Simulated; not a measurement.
Starting structure, 1 O3 a cell, upright, over a hollow Se-Se-Se site (SnSe$_{2}$, P-3m1 (No. 164), (0 0 1) face):

```
CELL_PARAMETERS angstrom
7.67810 0.00000 0.00000
-3.83905 6.64943 0.00000
0.00000 0.00000 23.43550
ATOMIC_POSITIONS crystal
Se 0.33333 0.16667 0.34136
Se 0.33333 0.66667 0.34136
Se 0.83333 0.16667 0.34136
Se 0.83333 0.66667 0.34136
Sn 0.00000 0.00000 0.40938
Sn 0.00000 0.50000 0.40938
Sn 0.50000 0.00000 0.40938
Sn 0.50000 0.50000 0.40938
Se 0.16667 0.33333 0.47740
Se 0.16667 0.83333 0.47740
Se 0.66667 0.33333 0.47740
Se 0.66667 0.83333 0.47740
O 0.83795 0.66966 0.60829
O 0.93138 0.73017 0.55686
O 0.83333 0.66667 0.51239
```

These are results of DFT PBE+D3(BJ), scalar-relativistic, plane waves, PAW, not measurements. Settings: cutoff 420 eV, Γ-centred mesh 3×3×1 on the computed 15-atom cell, Gaussian smearing of 0.05 eV; no spin polarisation. A dipole correction removes the field between periodic images along c.

Atoms 1, 2, 3, 4 (counted from 1) are held. The cell is fixed. Force threshold 0.04 eV/Å.

```
step E − E_final (eV) largest force (eV/Å)
   1             1.510                 5.852
   2             0.753                 3.118
   3             0.462                 1.675
   4             0.294                 0.321
   5             0.203                 0.332
   6             0.153                 0.459
   7             0.117                 0.372
   8             0.102                 0.073
   9             0.097                 0.026
  10             0.095                 0.172
  11             0.094                 0.080
  12             0.093                 0.099
  13             0.091                 0.233
  14             0.090                 0.143
  15             0.088                 0.030
  16             0.088                 0.031
  17             0.086                 0.197
  18             0.084                 0.141
  19             0.083                 0.174
  20             0.081                 0.233
  21             0.079                 0.348
  22             0.077                 0.250
  23             0.073                 0.204
  24             0.072                 0.345
  25             0.077                 0.523
  26             0.069                 0.239
  27             0.066                 0.269
  28             0.063                 0.196
  29             0.061                 0.371
  30             0.059                 0.416
```

(1) What is the final structure?

The end is the local minimum or symmetric point that this start leads to.

Results:

(1)
```
CELL_PARAMETERS angstrom
7.67810 0.00000 0.00000
-3.83905 6.64943 0.00000
0.00000 0.00000 23.43550
ATOMIC_POSITIONS crystal
Se 0.33333 0.16667 0.34136
Se 0.33333 0.66667 0.34136
Se 0.83333 0.16667 0.34136
Se 0.83333 0.66667 0.34136
Sn 0.00012 0.00032 0.40955
Sn 0.00003 0.50025 0.40957
Sn 0.49808 0.00224 0.40881
Sn 0.49953 0.49973 0.41008
Se 0.16510 0.33283 0.47750
Se 0.16709 0.83399 0.47733
Se 0.66685 0.33246 0.47757
Se 0.66395 0.83627 0.47734
O 0.49848 0.49024 0.58155
O 0.66248 0.63582 0.60205
O 0.81192 0.72245 0.56689
```

Cost: 1 run of about 46 core-minutes, on Intel Xeon 6975P-C (Granite Rapids) (shared hosts).